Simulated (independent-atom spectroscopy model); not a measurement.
Model calculation of the specular X-ray reflectivity by Parratt recursion with Névot-Croce roughness and Henke factors; no beam divergence or background; θ is the grazing angle of incidence, not 2θ. Photon energy 8047.8 eV (λ = 1.5406 Å).

Problem. A film of Au lies on GaN (density 6.15 g/cm³, roughness 0.13 nm). What thickness, density and surface roughness give this curve?

(θ (°), log₁₀ R): (0.080, -0.01), (0.110, -0.02), (0.140, -0.03), (0.170, -0.03), (0.200, -0.04), (0.230, -0.05), (0.260, -0.05), (0.290, -0.06), (0.320, -0.07), (0.350, -0.09), (0.380, -0.10), (0.410, -0.12), (0.440, -0.15), (0.470, -0.19), (0.500, -0.28), (0.530, -0.50), (0.560, -0.73), (0.590, -1.01), (0.620, -1.06), (0.650, -1.41), (0.680, -1.40), (0.710, -1.44), (0.740, -1.88), (0.770, -1.79), (0.800, -1.70), (0.830, -2.09), (0.860, -2.32), (0.890, -1.99), (0.920, -2.11), (0.950, -2.70), (0.980, -2.53), (1.010, -2.25), (1.040, -2.48), (1.070, -3.21), (1.100, -2.76), (1.130, -2.51), (1.160, -2.78), (1.190, -3.68), (1.220, -3.03), (1.250, -2.75), (1.280, -3.00), (1.310, -4.09), (1.340, -3.35), (1.370, -2.99), (1.400, -3.18), (1.430, -4.23), (1.460, -3.74), (1.490, -3.23), (1.520, -3.32), (1.550, -4.14)

Solution. The curve was made with thickness 32.9 nm, density 16.84 g/cm³ and roughness 0.64 nm. In a fit the fringe spacing fixes the thickness, the fringe contrast, and the critical angle where the film's is the higher one, the density, and the decay at high angle the roughness. Three successive clear minima on this grid, from 1.19° to 1.43°, give λ/(2Δsin θ) ≈ 37 nm without a refraction correction.
